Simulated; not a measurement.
## CmAs3 (AuCu3-type structure)

The computed numbers are results of PBEsol, scalar-relativistic (collinear spin) in a plane-wave PAW code at 420 eV, Γ-centred 8×8×8 mesh, 0.05 eV Gaussian smearing. The datasets are the program's generated set soft_2.

```
Cm As
1.0
     4.28673    0.00000    0.00000
     0.00000    4.28673    0.00000
     0.00000    0.00000    4.28673
Cm As
1 3
Direct
  0.00000 0.00000 0.00000
  0.00000 0.50000 0.50000
  0.50000 0.50000 0.00000
  0.50000 0.00000 0.50000
```

The start was a prototype's sites filled with these elements, not a measured cell.

Magnetic state: ferromagnetic, site spin moments Cm 6.41; As -0.05 μB.

**Question.** Which orbitals carry the states at the Fermi level, and how many states are there?

**Answer.** Within 0.1 eV of it: As 4p 59 %, Cm 5f 22 %, Cm 6d 12 % (shares among the projected shells). The density of states at the Fermi level is about 1.9 states/eV per cell, averaged over 0.3 eV.

Density of states (tetrahedra, averaged over 0.4 eV; states/eV per cell of 4 atoms; energy in eV from the Fermi level; projections on Löwdin-orthogonalised atomic orbitals, summed over sites):

| E | total | As 4p | Cm 5f up | Cm 5f down | Cm 6d up | Cm 6d down |
| --- | --- | --- | --- | --- | --- | --- |
| -6.85 | 0.0 | 0.0 | 0.0 | 0.0 | 0.0 | 0.0 |
| -6.45 | 0.1 | 0.1 | 0.0 | 0.0 | 0.0 | 0.0 |
| -6.05 | 0.5 | 0.4 | 0.0 | 0.0 | 0.0 | 0.0 |
| -5.65 | 1.5 | 1.1 | 0.0 | 0.0 | 0.1 | 0.1 |
| -5.25 | 1.4 | 1.0 | 0.0 | 0.0 | 0.1 | 0.1 |
| -4.85 | 1.8 | 1.4 | 0.0 | 0.0 | 0.1 | 0.1 |
| -4.45 | 2.0 | 1.5 | 0.1 | 0.0 | 0.2 | 0.1 |
| -4.05 | 3.2 | 2.4 | 0.1 | 0.0 | 0.3 | 0.2 |
| -3.65 | 3.3 | 2.2 | 0.3 | 0.0 | 0.4 | 0.2 |
| -3.25 | 3.7 | 2.1 | 0.7 | 0.0 | 0.3 | 0.3 |
| -2.85 | 5.6 | 1.5 | 3.5 | 0.0 | 0.2 | 0.2 |
| -2.45 | 10.5 | 0.9 | 9.2 | 0.0 | 0.1 | 0.1 |
| -2.05 | 3.6 | 0.9 | 2.2 | 0.0 | 0.1 | 0.1 |
| -1.65 | 2.1 | 1.2 | 0.3 | 0.1 | 0.1 | 0.2 |
| -1.25 | 2.6 | 1.5 | 0.3 | 0.2 | 0.2 | 0.1 |
| -0.85 | 2.3 | 1.4 | 0.2 | 0.2 | 0.2 | 0.1 |
| -0.45 | 2.2 | 1.3 | 0.1 | 0.2 | 0.1 | 0.1 |
| -0.05 | 2.0 | 1.1 | 0.1 | 0.3 | 0.1 | 0.1 |
| 0.35 | 2.2 | 1.1 | 0.1 | 0.6 | 0.2 | 0.1 |
| 0.75 | 2.7 | 1.0 | 0.0 | 1.3 | 0.2 | 0.0 |
| 1.15 | 11.2 | 1.0 | 0.0 | 9.4 | 0.2 | 0.2 |
| 1.55 | 4.4 | 1.2 | 0.0 | 2.5 | 0.3 | 0.2 |
| 1.95 | 4.1 | 1.7 | 0.0 | 1.3 | 0.5 | 0.3 |
| 2.35 | 3.5 | 1.7 | 0.0 | 0.4 | 0.5 | 0.3 |
| 2.75 | 3.5 | 1.8 | 0.0 | 0.2 | 0.6 | 0.3 |
| 3.15 | 3.9 | 2.1 | 0.0 | 0.1 | 0.8 | 0.4 |
| 3.55 | 3.1 | 1.2 | 0.0 | 0.1 | 0.6 | 0.6 |
| 3.95 | 2.3 | 0.5 | 0.0 | 0.0 | 0.6 | 0.7 |
| 4.35 | 2.1 | 0.4 | 0.0 | 0.0 | 0.6 | 0.6 |
| 4.75 | 1.9 | 0.4 | 0.0 | 0.0 | 0.4 | 0.6 |
| 5.15 | 2.2 | 0.5 | 0.0 | 0.0 | 0.4 | 0.6 |
| 5.55 | 2.0 | 0.5 | 0.0 | 0.0 | 0.4 | 0.5 |
| 5.95 | 1.9 | 0.6 | 0.0 | 0.0 | 0.4 | 0.4 |

Without a U the 5f levels of Cm lie too near the Fermi level, so their share of the states there, and what hangs on it, is overstated. For elements this heavy, spin–orbit coupling would shift levels and gaps; it isn't included here. The run wasn't fully tested for a lower electronic state. Site moments are of spin, integrated over atomic spheres. Only parallel moments were tried, so the real magnetic order may be another.

Run time: a run of the calculation behind this (4 atoms in its input, 2 SCF iterations) took 20 s on 4 threads of Arm Neoverse V1, with a peak memory of 0.69 GiB. Command: `dft run input.yaml --threads 4 --pin off --max-ram 4096MiB --backend cpu --events-out ev --progress --plain --runs-dir out`. The host was shared, so the time is rough. The program was a development build.
